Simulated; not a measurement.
CuI (zinc blende), relaxed and computed with several functionals (plane waves, PAW).

| functional | a (Å) | gap (eV) | B₀ by P(V) fit (GPa) |
|---|---|---|---|
| r²SCAN | 6.021 | 1.67 | 43.8 |
| HSE06 | 6.094 | 2.59 | 36.9 |
| LDA | 5.861 | 1.23 | 56.7 |
| PBE | 6.078 | 1.10 | 39.1 |

All cells were relaxed under the symmetry of their starts (and spin orders); stability against distortions was not tested throughout. Named crystals with no word on spin ran without spin polarisation. Scalar-relativistic: spin–orbit coupling is off unless named, which matters more the heavier the elements.

Potentials: the earlier of the program's two PAW sets. The files were generated under PBE; for other functionals the program regenerates the frozen cores, and for LDA and PBEsol the local potential too.

The program is a plane-wave DFT code.
